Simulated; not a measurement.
Hf$_{2}$SiN:
```xyz
8
Lattice="3.1758 0.0000 0.0000 -1.5879 2.7503 0.0000 0.0000 0.0000 13.2808" Properties=species:S:1:pos:R:3 pbc="T T T"
Si     0.0000     1.8336     9.9606
Si     1.5879     0.9168     3.3202
Hf     0.0000     1.8336     1.2716
Hf     1.5879     0.9168     7.9120
Hf     1.5879     0.9168    12.0092
Hf     0.0000     1.8336     5.3688
N      0.0000     0.0000     0.0000
N      0.0000     0.0000     6.6404
```

Relaxed with PBEsol. Special points in fractions of this cell's reciprocal vectors: Γ (0.000, 0.000, 0.000); M (0.500, 0.000, 0.000); K (0.333, 0.333, 0.000); A (0.000, 0.000, 0.500); L (0.500, 0.000, 0.500); H (0.333, 0.333, 0.500).

**Question.** List the band energies nearest the Fermi level at these points for plane-wave PAW PBEsol.

**Answer.** In eV from the Fermi level; about four levels below and three above (degenerate sets whole), none deeper than 8.9 eV; points with the same levels are listed once.

```json
[
 {"k": "Γ", "below": "-5.07 -5.07 -4.67 -2.55 -1.64", "above": "0.21 0.41 0.41"},
 {"k": "M", "below": "-3.15 -2.83 -2.49 -2.41", "above": "0.60 0.78 1.01"},
 {"k": "K", "below": "-2.85 -2.85 -0.98 0.00", "above": "0.78 0.78 1.78 1.78"},
 {"k": "A", "below": "-3.78 -3.78 -0.53 -0.53", "above": "0.50 0.50 0.50 0.50"},
 {"k": "L", "below": "-2.95 -2.95 -2.44 -2.44", "above": "0.83 0.83 0.84 0.84"},
 {"k": "H", "below": "-2.75 -2.75 -0.55 -0.55", "above": "0.73 0.73 1.88 1.88"}
]
```

Space group P6_3/mmc. The start of the workflow was typed in or built on a structure type; neither database checked (COD, Materials Project) lists it. Whether it is the stable phase at ambient conditions was not checked. The PBEsol relaxation kept the symmetry of its start; whether a distortion lowers the energy is not shown. No spin polarisation was allowed. Spin–orbit coupling is left out wherever it is not named.

Potentials: the earlier of the program's two PAW sets. The files were generated under PBE; for other functionals the program regenerates the frozen cores, and for LDA and PBEsol the local potential too.
